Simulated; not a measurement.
Si2W:
Space group Fddd, origin choice 1 (No. 70); a = 4.557 Å, b = 7.869 Å, c = 8.919 Å, α = β = γ = 90.00°

| atom | site | symmetry | x | y | z |
|---|---|---|---|---|---|
| Si | 16f | .2. | 0.0000 | 0.3359 | 0.0000 |
| W | 8a | 222 | 0.0000 | 0.0000 | 0.0000 |
(The calculation used a cell of 6 atoms; values per cell refer to that cell.)

Relaxed with PBEsol.

Problem. Decompose the optical modes at the zone centre into irreducible representations, and say which are infrared and Raman allowed.

Solution. Point group mmm: Γ_opt = Ag + Au + 3B1g + 2B1u + 2B2g + B2u + 3B3g + 2B3u. Infrared: B1u, B2u, B3u. Raman: Ag, B1g, B2g, B3g.

Problem. Assign frequencies (DFPT, DFT-PBEsol with PAW potentials).

Solution. B3g 160, B2g 169, B3u 181, B1g 186, B1u 232, B2u 250, B2g 266, B3g 300, B3u 334, B3g 344, Ag 358, Au 368, B1u 378, B1g 388, B1g 406 cm⁻¹.

Subscripts of B labels follow the axes of the standard setting.

The cell is a constructed one: a structure type filled with these elements; neither database checked (COD, Materials Project) lists it. It is not the phase usual at ambient conditions (space group No. 139). Symmetry was held in the PBEsol relaxation; whether a distortion lowers the energy is not shown. The run is not spin-polarised. As this level gives no gap, phonon frequencies hold no LO–TO term and depend on the k-mesh and smearing (Fermi–Dirac, 0.1 eV here). Spin–orbit coupling is left out wherever it is not named.

Potentials: the earlier of the program's two PAW sets. The files were generated under PBE; for other functionals the program regenerates the frozen cores, and for LDA and PBEsol the local potential too.
